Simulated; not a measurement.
GeRh, in the lowest among the structures calculated here: Pnma (No. 62), oP8; a = 5.659 Å, b = 3.261 Å, c = 6.433 Å, α = β = γ = 90.00°; Ge 4c (0.192, 0.250, 0.563); Rh 4c (0.005, 0.250, 0.202). Calculation: PBEsol (plane waves to 420 eV, PAW, scalar-relativistic). Element references, the lowest calculated here: Rh (Fm-3m), Ge (Fd-3m).

Total energies (eV/atom, σ → 0; comparable only within this code, potentials and settings):

```
phase        E (eV/atom)
-----------  -----------
GeRh (Pnma)    -5296.734
Rh (Fm-3m)     -6338.791
Ge (Fd-3m)     -4253.504
```

Problem. What is the formation energy of this Pnma form of GeRh from the elements?

Solution. E_f = -5296.734 − [1 × (-4253.504) + 1 × (-6338.791)] / 2 = -0.59 eV/atom (-1.2 eV per formula unit).

Static energies, no anion corrections, no zero-point energy. Values are rounded to 0.01 eV/atom. The compounds carry no spin polarisation.
